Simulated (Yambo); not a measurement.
```xyz
12
Lattice="5.2328 0.0000 0.0000 -2.6164 4.5317 0.0000 0.0000 0.0000 8.5398" Properties=species:S:1:pos:R:3 pbc="T T T"
O     -1.3082     2.2659     0.0000
O      2.6164     0.0000     4.2699
O      1.3082     2.2659     0.0000
O     -1.3082     2.2659     4.2699
O      2.6164     0.0000     0.0000
O      1.3082     2.2659     4.2699
O      2.6164     1.5106     6.4049
O      0.0000     3.0212     2.1350
Si     2.6164     1.5106     8.0066
Si     0.0000     3.0212     0.5332
Si     0.0000     3.0212     3.7367
Si     2.6164     1.5106     4.8031
```

Workflow: norm-conserving LDA (Quantum ESPRESSO, 84 Ry, without SOC), then G0W0 in Yambo (3×3×2 Γ-centred k mesh, 288 bands and a 7 Ry block in the screening, 288 bands in G with the Bruneval-Gonze terminator, plasmon pole fitted at 27.2 eV).

Question: Give the LDA and G0W0 gaps between the band edges found on this mesh, and say where the edges lie.

Answer: Edges: Γ → Γ. LDA: 5.36 eV; G0W0: 8.47 eV. Nearest settings tried, and what they do to the gap: 107 bands in W, 107 bands in G: +75 meV. Not varied: block, mesh. So the settings aren't converged at that level. 

Geometry of the Materials Project entry, not relaxed at this level.

This is not the ordinary phase of the substance.
